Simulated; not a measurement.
TeMo:
```
CELL_PARAMETERS angstrom
      0.00000     2.74429     2.74429
      2.74429     0.00000     2.74429
      2.74429     2.74429     0.00000
ATOMIC_POSITIONS crystal
  Mo 0.00000 0.00000 0.00000
  Te 0.50000 0.50000 0.50000
```

Relaxed with PBEsol. Special points in fractions of this cell's reciprocal vectors: Γ (0.000, 0.000, 0.000); X (0.500, 0.000, 0.500); U (0.625, 0.250, 0.625); K (0.375, 0.375, 0.750); L (0.500, 0.500, 0.500); W (0.500, 0.250, 0.750).

### Question
List the band energies nearest the Fermi level at these points for DFT-PBEsol with spin–orbit coupling with PAW potentials.

### Answer
In eV from the Fermi level; about four levels below and three above (degenerate sets whole), none deeper than 8.9 eV; points with the same levels are listed once.

```json
[
 {"k": "Γ", "below": "-0.65 -0.65 -0.65 -0.65", "above": "4.26 4.26 6.59 6.59"},
 {"k": "X", "below": "-2.72 -2.72 -0.62 -0.62", "above": "0.38 0.38 0.50 0.50"},
 {"k": "U", "below": "-4.04 -4.04 -1.44 -1.44", "above": "0.10 0.10 0.63 0.63"},
 {"k": "L", "below": "-0.18 -0.18 -0.15 -0.15", "above": "0.43 0.43 2.73 2.73"},
 {"k": "W", "below": "-0.33 -0.33 -0.18 -0.18", "above": "0.28 0.28 0.44 0.44"}
]
```

Space group Fm-3m (rock salt). The start of the workflow was typed in or built on a structure type; neither database checked (COD, Materials Project) lists it. Its standing as an ambient phase is unchecked. The cell was relaxed with PBEsol under the symmetry of its start. At this level the phase is mechanically unstable. No spin polarisation was allowed. Its formation energy is positive at this level, so the cell may be metastable or incomplete.

Potentials: the earlier of the program's two PAW sets. The files were generated under PBE; for other functionals the program regenerates the frozen cores, and for LDA and PBEsol the local potential too.
